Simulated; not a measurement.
## AlBW and its competing phases

Method: DFT PBE, scalar-relativistic, plane waves, PAW. Settings: cutoff 420 eV, Γ-centred meshes spaced at most about 0.3 Å⁻¹, and about 0.25 Å⁻¹ or finer for metals (2π included), Gaussian smearing. No spin polarisation.

Energies over the elements count from the elements' standard structures at the same level, with no fitted energy shifts.

Temperature and zero-point effects are left out. These runs have no spin–orbit coupling, which can matter for W.

The competitors are the elements and 11 reference phases of this chemical system (from databases or known types, among them Al2W, Al4W, Al5W, AlBW, B2W, B4W, B5W2, BW), relaxed at the same level; other known phases may be missing.

The candidate was reached from: random cell.

```
CELL_PARAMETERS angstrom
3.08731 0.00000 0.00000
0.00000 3.08731 0.00000
0.00000 0.00000 4.15245
ATOMIC_POSITIONS crystal
Al 0.50000 0.50000 0.00000
B 0.50000 0.50000 0.50000
W 0.00000 0.00000 0.50000
```

Q: Where does it stand against these competitors?

A: Not the lowest form: another structure of the same formula lies lower. Its formation energy is 0.177 eV/atom. The lowest competing phase at this composition is this:

```tsv
phase	space group	source	share of atoms	ΔE_f (eV/atom)
AlBW	Cmcm (No. 63)	Materials Project	1.0000	-0.299
```

The candidate lies 0.48 eV/atom above this phase. The candidate matches no cell in the subsets of the Crystallography Open Database and the Materials Project at hand. The margin is far too high for a likely synthesis.
